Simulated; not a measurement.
CoAs:
```cif
data_As4Co4
_chemical_formula_sum 'Co4 As4'
_space_group_name_H-M_alt 'P 1'
_space_group_IT_number 1
_cell_length_a 5.21920
_cell_length_b 3.45513
_cell_length_c 5.85718
_cell_angle_alpha 90.000
_cell_angle_beta 90.000
_cell_angle_gamma 90.000
loop_
_space_group_symop_operation_xyz
  'x, y, z'
loop_
_atom_site_label
_atom_site_type_symbol
_atom_site_fract_x
_atom_site_fract_y
_atom_site_fract_z
_atom_site_occupancy
Co1 Co 0.50130 0.75000 0.29465 1
Co2 Co 0.49870 0.25000 0.70535 1
Co3 Co 0.99870 0.25000 0.79465 1
Co4 Co 0.00130 0.75000 0.20535 1
As1 As 0.79672 0.75000 0.58562 1
As2 As 0.20328 0.25000 0.41438 1
As3 As 0.70328 0.25000 0.08562 1
As4 As 0.29672 0.75000 0.91438 1
```
The run started spin-polarised and ended ferromagnetic.

Relaxed with r²SCAN.

**Question.** Which orbitals make up the states near the Fermi level in DFT-r²SCAN with PAW potentials?

**Answer.** Within 0.5 eV of the Fermi level: Co 3d 71 %, As 4p 21 %. Projections are on Löwdin-orthogonalised atomic valence shells; empty p or d shells of many metals are not among them.

**Question.** Tabulate the density of states.

**Answer.** States/eV per cell of 8 atoms, in 0.25 eV bins, energy from the Fermi level.

```tsv
E (eV)	total	Co 3d	As 4p	Co 4s
-7.85	0.02	0.00	0.01	0.00
-7.60	1.23	0.15	0.87	0.16
-7.35	2.65	0.34	1.82	0.34
-7.10	3.25	0.41	2.24	0.43
-6.85	3.70	0.51	2.60	0.38
-6.60	3.83	0.63	2.64	0.31
-6.35	2.91	0.54	1.92	0.23
-6.10	3.04	0.65	1.94	0.22
-5.85	3.36	0.81	2.09	0.22
-5.60	2.84	0.73	1.74	0.16
-5.35	2.47	0.69	1.47	0.13
-5.10	2.66	0.80	1.57	0.14
-4.85	3.90	1.22	2.30	0.18
-4.60	4.90	1.70	2.81	0.20
-4.35	5.75	2.50	2.90	0.18
-4.10	7.35	3.64	3.36	0.15
-3.85	8.71	4.65	3.69	0.12
-3.60	11.18	6.36	4.35	0.11
-3.35	9.32	5.49	3.44	0.07
-3.10	7.19	4.69	2.20	0.04
-2.85	5.45	4.07	1.17	0.03
-2.60	6.52	5.47	0.79	0.05
-2.35	7.46	6.70	0.47	0.06
-2.10	10.21	9.36	0.47	0.07
-1.85	11.31	10.52	0.43	0.08
-1.60	14.52	13.77	0.37	0.11
-1.35	12.48	11.74	0.45	0.07
-1.10	13.20	12.12	0.71	0.06
-0.85	9.03	8.00	0.68	0.07
-0.60	5.18	4.35	0.56	0.05
-0.35	3.67	2.79	0.63	0.04
-0.10	2.91	1.98	0.68	0.03
0.15	2.73	1.72	0.76	0.03
0.40	5.08	3.64	1.03	0.06
0.65	5.28	3.43	1.32	0.07
0.90	4.77	2.71	1.48	0.08
1.15	4.58	2.39	1.59	0.08
1.40	4.48	2.16	1.76	0.08
1.65	3.48	1.49	1.54	0.09
1.90	3.32	1.29	1.58	0.12
2.15	4.45	1.61	2.23	0.21
2.40	4.21	1.44	2.23	0.19
2.65	3.83	1.19	2.17	0.15
2.90	3.39	0.98	2.00	0.15
3.15	3.95	1.11	2.40	0.19
3.40	3.93	1.08	2.46	0.17
3.65	3.69	0.95	2.44	0.11
3.90	2.09	0.53	1.40	0.05
4.15	0.57	0.13	0.33	0.07
4.40	0.23	0.03	0.05	0.13
4.65	0.25	0.02	0.03	0.16
```

Space group Pnma. The workflow started from a Materials Project entry (that database holds measured and hypothetical structures alike); the Crystallography Open Database copy checked does not list it. The cell is of the MnP type, the structure CoAs adopts at room temperature. The cell was relaxed with r²SCAN under the symmetry of its start; its stability against distortions is not shown here. Spin order of the final state: ferromagnetic, the only order run, not a proven ground state. Other orbital occupations within this spin state were not tried. For itinerant 3d metals, meta-GGAs of the SCAN family and hybrids are commonly reported to give too large moments. Spin–orbit coupling is left out wherever it is not named.

Potentials: the later of the program's two PAW sets.
